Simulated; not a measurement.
A calculation with the unnamed code. Plane-wave DFT: natural occupations of the f shells on orthogonalised atomic orbitals at the end of the run, rising, by spin; atoms or cell relaxed as the task says.

```
cell
1.0
     2.7926    1.6123    8.8232
    -2.7926    1.6123    8.8232
     0.0000   -3.2247    8.8232
Gd Al Ag
3 7 2
Direct
  0.0000 0.0000 0.0000
  0.1419 0.1419 0.1419
  0.8581 0.8581 0.8581
  0.5859 0.0798 0.5859
  0.5859 0.5859 0.0798
  0.0798 0.5859 0.5859
  0.4141 0.9202 0.4141
  0.9202 0.4141 0.4141
  0.4141 0.4141 0.9202
  0.5000 0.5000 0.5000
  0.3357 0.3357 0.3357
  0.6643 0.6643 0.6643
```

Starting moments (μB): Gd number 1 7.71, Gd number 2 7.84, Gd number 3 7.84; others 0.

| quantity | value |
| --- | --- |
| cell charge | 0 e |
| spin | collinear |
| scf start | atoms |
| lower state search | off |
| functional | PBE |
| wave cutoff | 420 eV |
| k mesh | 9, 9, 9 |
| k shift | 0, 0, 0 mesh steps |
| gaussian smearing | 0.05 eV |
| task | relax cell and atoms |

Problem. How are the f shells occupied at the end?

Solution. 

```csv
shell atom,shell element,shell spin,shell occupation 1 (e),shell occupation 2 (e),shell occupation 3 (e),shell occupation 4 (e),shell occupation 5 (e),shell occupation 6 (e),shell occupation 7 (e)
1,Gd,up,1,1,1,1,1,1,1
1,Gd,down,0.01,0.02,0.02,0.02,0.02,0.03,0.03
2,Gd,up,1,1,1,1,1,1,1
2,Gd,down,0,0.01,0.01,0.02,0.02,0.02,0.02
3,Gd,up,1,1,1,1,1,1,1
3,Gd,down,0,0.01,0.01,0.02,0.02,0.02,0.02
```

Caveats: Gd without a U keeps its half-filled shell, but its 4f levels lie too near the Fermi level; occupations loosely converged; open f or d shells may hold a state above the lowest.

The PBE cell relaxation behind this (12 atoms in its input) took 3 min on 8 threads of Arm Neoverse V2, with a peak memory of 2.6 GiB. The command was `dft run input.yaml --threads 8 --pin off --max-ram 14336MiB --backend cpu --events-out ev --progress --plain --runs-dir out`. The host was shared with other jobs. The program was a development build.
